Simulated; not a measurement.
# How well does volume per atom foretell K?

Computed values for 9 crystals follow; one value of K is withheld.

Computed with a plane-wave PAW program. K: PBE, elastic tensor, Hill average; volume per atom: PBE, relaxed cell.

Started from generated or typed cells, with no claim that the phase is known: 4H-GaN. Runs started from generated or typed cells of the structure named: BAs; cubic BN. Over 15 meV/atom above the lowest phase of their formula at hand: TiSi2 (24 meV/atom, r²SCAN), cubic BN (60 meV/atom, r²SCAN). Magnetic at some levels of our runs and not at others: FeSi. Run without spin polarisation: FeSi. Spin–orbit coupling is left out unless named.

| crystal | V (Å³/atom) | K (GPa) |
|---|---|---|
| TiSi2 (Fddd) | 14.17 | 142 |
| LaScO3 (Pnma) | 13.54 | 153 |
| 4H-GaN | 11.76 | 172 |
| BAs (zinc blende) | 13.90 | ___ |
| NbSi2 (P6₂22) | 14.74 | 175 |
| TiN (rock salt) | 9.57 | 277 |
| FeSi (P2₁3) | 11.00 | 218 |
| cubic BN | 5.95 | 371 |
| sapphire (α-Al2O3) | 8.76 | 230 |

Question: Use the 8 complete rows to fit a straight line of ln(K) on ln(volume per atom), then estimate K for BAs.

Answer: Logarithms (x, y): TiSi2 (2.651, 4.956); LaScO3 (2.606, 5.030); 4H-GaN (2.465, 5.147); NbSi2 (2.691, 5.165); TiN (2.259, 5.624); FeSi (2.398, 5.384); cubic BN (1.783, 5.916); sapphire (2.170, 5.438). Means: x̄ = 2.378, ȳ = 5.332. Sums of products about the means: Sxx = 0.6439, Sxy = −0.6431. Slope k = −0.6431/0.6439 = −0.999; intercept c = 5.332 − (−0.999) × 2.378 = 7.708; r² = 0.87. For BAs, x = 2.632, so y = 7.708 + (−0.999) × 2.632 = 5.079 and K = e^(5.079) = 161 GPa.

Check against the run. The calculation gives 132 GPa, 18 % below the estimate. The fitted rows scatter by 12 % (standard error of the fit), so this miss is up to twice the scatter, in the logarithm; the row farthest from the line is TiN. The usual reason for the trend: bulk modulus is bond energy per volume, so short bonds count steeply. The line is a summary of these rows, no law.

Where several phases of a formula are at hand, those over 0.1 eV/atom above the lowest were not drawn (by r²SCAN where it compared them, else by the largest value; a layered or molecular lowest phase counts only with a dispersion term); other phases could lie lower still. The rows are a sample with a lean to familiar crystals, kept because the fitted rows follow a line with r² over 0.75 in the expected sense, which many samples do not; the withheld row is never an end of the range of volumes, though its K can be, as here, where BAs has the lowest K of all. Limits of the draw: G over 60 GPa and over half of K, three elements at most and B, C, N, O or Si among them, no carbonates, anisotropy index under 0.8; for moduli and speeds, an anisotropy index under 2.5, no layered crystals; no unfamiliar magnets, and cubic perovskites only if shown or known to be stable. As a rule kept out of such tables: 4f compounds, open-shell compounds run without a Hubbard term, cells found unstable in the tests at hand, cells close to a higher symmetry, and runs set to a pressure or over 12 % in volume from the crystal's fullest run.
